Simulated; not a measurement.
# NbP (NbAs type, space group I4_1md): scan of one atom of the cell

Starting cell, NbP (NbAs type, space group I4_1md):

```
NbP
1.0
   -1.67001     1.67001     5.72401
    1.67001    -1.67001     5.72401
    1.67001     1.67001    -5.72401
Nb P
2 2
Direct
  0.99944   0.99944   0.00000
  0.74944   0.24944   0.50000
  0.41656   0.41656   0.00000
  0.16656   0.66656   0.50000
```

In each cell atom 1 (Nb, nearest neighbour P at 2.540 Å; its periodic images, 3.3 Å or more away, move with it) moves by s·(1.000, 0.000, 0.000) (along Cartesian x), the rest being held.

Method: r2SCAN (plane waves to 500 eV, PAW, scalar-relativistic). k mesh 16×16×16 (Γ-centred), Fermi-Dirac smearing 0.05 eV. Energies are smeared free energies. Stress and pressure are positive under compression. With partly filled bands, energies and forces of such displacements shift with the k mesh and the smearing. F∥ is the force on the atom along that direction. F⊥ is the part of the force across the line. At this level the bands of NbP touch or barely overlap. NbP is run without spin polarisation. NbP was placed on the NbAs prototype, the structure in which it is known to crystallise. NbP was relaxed with its symmetry unable to fall. ΔE is measured from the undisplaced structure.

| s (Å) | ΔE (meV/cell) | |F⊥| (eV/Å) | P (GPa) | F∥ (eV/Å) |
|---|---|---|---|---|
| -0.250 | 456 | 0.206 | 3.7 | 3.697 |
| -0.200 | 290 | 0.136 | 2.4 | 2.934 |
| -0.150 | 163 | 0.078 | 1.4 | 2.182 |
| -0.100 | 72 | 0.034 | 0.6 | 1.444 |
| -0.050 | 18 | 0.008 | 0.2 | 0.718 |
| 0.000 | 0 | 0.001 | 0.0 | 0.000 |
| 0.050 | 18 | 0.008 | 0.2 | -0.718 |
| 0.100 | 72 | 0.034 | 0.6 | -1.444 |
| 0.150 | 163 | 0.078 | 1.4 | -2.182 |
| 0.200 | 290 | 0.136 | 2.4 | -2.934 |
| 0.250 | 456 | 0.206 | 3.7 | -3.697 |

Summary:

* **Energy at s = 0.250 Å**: 456 meV/cell
* **Force along the line at s = -0.250 Å**: 3.70 eV/Å
* **Symmetry of the curve**: even: the same for both signs
* **Shape of the curve**: a single well with its minimum at or next to zero displacement
* **Force constant k = d²E/ds² at s = 0 (finite differences)**: 14.3 eV/Å²
* **Harmonic estimate at the end of the scan**: ½ks² = 448 meV/cell against the computed 456 meV/cell, so the well is close to harmonic there

The 11 points together took around 60 core-minutes (rough).

(For displaced atoms, the force is minus the slope of the energy, and its curvature is a force constant, which sets phonon frequencies.)
